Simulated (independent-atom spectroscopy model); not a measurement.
# X-ray reflectivity of V / LiNbO₃ / Ru / Sc / GaN

Simulated: specular X-ray reflectivity by Parratt recursion with Névot-Croce roughness and Henke factors; no beam divergence or background; θ is the grazing angle of incidence, not 2θ. Photon energy 8047.8 eV; layers from the top.

```
 layer  density (g/cm³)  thickness (nm)  roughness of its top (nm)
     V             5.37             2.5                       0.69
LiNbO₃             4.55            3.14                       0.22
    Ru            10.57            4.17                       0.35
    Sc             2.94            6.43                       0.12
   GaN             6.15       substrate                       0.83
```

| θ (°) | log₁₀ R |
| --- | --- |
| 0.1 | -0.02 |
| 0.15 | -0.04 |
| 0.2 | -0.05 |
| 0.25 | -0.07 |
| 0.3 | -0.13 |
| 0.35 | -0.34 |
| 0.4 | -0.43 |
| 0.45 | -0.68 |
| 0.5 | -1.05 |
| 0.55 | -1.33 |
| 0.6 | -1.43 |
| 0.65 | -1.49 |
| 0.7 | -1.57 |
| 0.75 | -1.66 |
| 0.8 | -1.76 |
| 0.85 | -1.94 |
| 0.9 | -2.23 |
| 0.95 | -2.70 |
| 1 | -3.54 |
| 1.05 | -3.89 |
| 1.1 | -3.35 |
| 1.15 | -3.23 |
| 1.2 | -3.32 |
| 1.25 | -3.55 |
| 1.3 | -3.80 |
| 1.35 | -3.87 |
| 1.4 | -3.71 |
| 1.45 | -3.51 |
| 1.5 | -3.37 |
| 1.55 | -3.29 |
| 1.6 | -3.27 |
| 1.65 | -3.31 |
| 1.7 | -3.41 |
| 1.75 | -3.54 |
| 1.8 | -3.70 |
| 1.85 | -3.87 |
| 1.9 | -4.03 |
| 1.95 | -4.18 |
| 2 | -4.35 |
| 2.05 | -4.55 |
| 2.1 | -4.80 |
| 2.15 | -5.05 |
| 2.2 | -5.07 |
| 2.25 | -4.85 |
| 2.3 | -4.63 |
| 2.35 | -4.48 |
| 2.4 | -4.40 |
| 2.45 | -4.36 |
| 2.5 | -4.37 |
| 2.55 | -4.40 |

The reflectivity stays below one half from 0.35° on. Away from its ends the grid shows 3 minima deeper than 0.02 in log₁₀ R, and log₁₀ R is -4.4 at 2.55°.
